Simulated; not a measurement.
### Question
AlN (rock salt, space group No. 225) is relaxed with PBE in a plane-wave PAW code. What lattice parameters of the conventional cell result?

### Answer
a = 4.071 Å.

### Question
Is it a metal or does it have a gap at this level?

### Answer
A gap of 4.44 eV, indirect.

Space group Fm-3m (rock salt). This is a known high-pressure phase of the composition, computed here at zero pressure and temperature. Symmetry was held in the PBE relaxation; whether a distortion lowers the energy is not shown.

Potentials: the later of the program's two PAW sets.
